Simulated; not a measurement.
# Sr2MnH4O2, settings compared

The command:

```bash
dft run input.yaml --threads 1 --pin off --max-ram 2560MiB --backend cpu --events-out ev --progress --plain --runs-dir out
```

The input file (plane waves):

```yaml
crystal:
  lattice:
    - [3.862058, 4.587139, 0.0]
    - [3.862058, -4.587139, 0.0]
    - [0.580054, 0.0, -3.80401]
  atoms:
    - { symbol: Mn, position: [0.0, 0.0, 0.0] }
    - { symbol: Sr, position: [0.24089, 0.24089, 0.4415] }
    - { symbol: Sr, position: [0.75911, 0.75911, 0.5585] }
    - { symbol: O, position: [0.24432, 0.75568, 0.0] }
    - { symbol: O, position: [0.75568, 0.24432, 0.0] }
    - { symbol: H, position: [0.408189, 0.786764, 0.889308] }
    - { symbol: H, position: [0.213236, 0.591811, 0.110692] }
    - { symbol: H, position: [0.591811, 0.213236, 0.110692] }
    - { symbol: H, position: [0.786764, 0.408189, 0.889308] }
  symmetry: { tolerance: 0.0003 }
kpoints:
  mp_grid: { grid: [3, 3, 5], shift: [0, 0, 0] }
magnetization:
  spin_polarized: false
scf:
  occupations: { method: tetrahedron }
hamiltonian:
  pseudopotentials: { kind: paw }
  xc: r2scan
basis:
  ecutwfc: 500
output:
  forces: true
  stress: true
  eigenvalues: true
```

Origin of the cell: a known structure type with other elements, at an estimated volume, so it need not be a known compound.

Output of this run (shortened):

```
SCF iter   1: F=—  HF=-12207.628931 eV  Δρ=2.44e-2  dr2=1.49e0  dr2_τ=3.62e-1  defer=1
SCF iter   2: F=—  HF=-12208.325093 eV  Δρ=9.79e-2  dr2=1.65e1  dr2_τ=2.00e-1  defer=48  recentre
SCF iter   3: F=—  HF=-12207.748077 eV  Δρ=1.68e-2  dr2=6.37e-1  dr2_τ=5.53e-3  defer=48
SCF iter   4: F=—  HF=-12207.734512 eV  Δρ=9.33e-3  dr2=8.11e-2  dr2_τ=2.22e-3  defer=35
SCF iter   5: F=—  HF=-12207.738540 eV  Δρ=6.00e-3  dr2=3.75e-2  dr2_τ=1.60e-3  defer=37
[… 6 lines left out …]
SCF iter  12: F=—  HF=-12207.736513 eV  Δρ=1.31e-4  dr2=2.82e-5  dr2_τ=2.91e-7  defer=37
SCF iter  13: F=—  HF=-12207.736556 eV  Δρ=1.84e-5  dr2=4.74e-7  dr2_τ=8.64e-9  defer=37
SCF iter  14: F=—  HF=-12207.736572 eV  Δρ=3.32e-5  dr2=1.96e-6  dr2_τ=1.76e-8  defer=37
SCF iter  15: F=—  HF=-12207.736558 eV  Δρ=9.79e-6  dr2=1.26e-7  dr2_τ=2.00e-9  defer=37
SCF iter  16: F=-12207.736555 eV  HF=-12207.736555 eV  Δρ=5.03e-6  dr2=3.58e-8  dr2_τ=4.92e-10
SCF 1 converged in 16 iterations: F = -12207.736555 eV  dr2 = 3.58e-8
SCF converged after 16 iterations
Stability not checked: this state was not tested for a lower state beside it, because cold or Methfessel-Paxton smearing, or corrected tetrahedra, fill the levels in a way that the test cannot read (fill_not_monotonic; […]
Free energy (F): -12207.736555 eV
Harris-Foulkes:  -12207.736555 eV  (|F-HF|=2.76e-8)
Internal energy: -12207.718266 eV  (E = F + TS)
E sigma→0 (E₀):  -12207.736555 eV
Entropy (-TS):   -0.018289 eV (-2.032 meV/atom)
Fermi energy:    7.327701 eV
--- Per-component energies (eV) ---
  E_band       = -663.436160
  E_kinetic    = 1216.481339
  E_local      = -5722.478369  (includes V_loc(G=0)·N_el)
  E_nonlocal   = 753.887841
  E_hartree    = 2151.687690
  E_xc         = -616.482313
  E_vxc        = -777.432677  (∫ρ·V_xc dr)
  E_paw        = -7069.375146  (= ΣΔE_a)
  E_vpaw       = -485.078630  (= ΣTr[D̂ρ^β])
  E_aug_tail   = 0.000288  (compensation charges beyond the density's cutoff)
  E_vtau       = 47.821758  (kinetic-family band-sum trace: ∫τ·v_τ [+ j·A + Jᵃ·Aᵃ] dr)
  E_ewald      = -2920.800599
  E_core_change = -0.638998  (= ΣΔE_core)
  E_smearing   = -0.018289  (= −TS)
  Σ components = -12207.736555   (vs F -12207.736555, Δ=0.00e0)
--- Forces (eV/Å), atoms counted from 1 ---
[… 4 lines left out …]
  atom   5  O      0.000000     0.402827    -0.000000
  atom   6  H     -0.576515    -0.616133    -0.834591
  atom   7  H      0.576515    -0.616133     0.834591
  atom   8  H      0.576515     0.616133     0.834591
  atom   9  H     -0.576515     0.616133    -0.834591
  max |Σ_I F_I| component: 0.00e0 eV/Å
--- Stress (GPa, compression-positive) ---
        5.474273      -0.000000       2.077385
       -0.000000       2.684277      -0.000000
        2.077379      -0.000000       7.037033
  P = ⅓ Tr σ = 5.0652 GPa (50.652 kbar)
```

The same input was run again with these changes:

1. `hamiltonian.xc` r2scan → revpbe; `basis.xc_grid` default → 2; `scf.occupations.method` tetrahedron → cold; `scf.occupations.width` default → 0.025
2. `basis.xc_grid` default → 1
3. `hamiltonian.hubbard` default → { sites: [{ species: Mn, l: d, u_eff: 8.0 }], double_counting: fll }
4. `hamiltonian.hubbard` default → { sites: [{ species: Mn, l: d, u_eff: 20.0 }] }; `scf.max_iter` default → 75

| run | end | SCF iterations | P (GPa) | max force component (eV/Å) | moment (μB) | ΔE(σ→0) (meV/atom) |
| --- | --- | --- | --- | --- | --- | --- |
| base | converged | 16 | 5.07 | 0.835 | – | 0 |
| 1 | converged | 13 | 7.32 | 0.747 | – | – |
| 2 | converged | 16 | 5.07 | 0.834 | – | 0.02 |
| 3 | converged | 40 | 13.55 | 2.191 | – | – |
| 4 | SCF not converged | 75 | – | – | – | – |

Energies are compared only where functional, datasets, charge and starting cell are the same.

Caveats of the base run: forces and stress under tetrahedra may miss the slope of the energy; no spin polarisation, so a magnetic state may lie lower; the k mesh is coarse if the cell is a metal.

Run 1: forces of this functional can be a tenth off on datasets made under PBE.

Time of the base run: 21 s of wall time on 1 CPU thread(s) of a shared host, from the program's own first density.
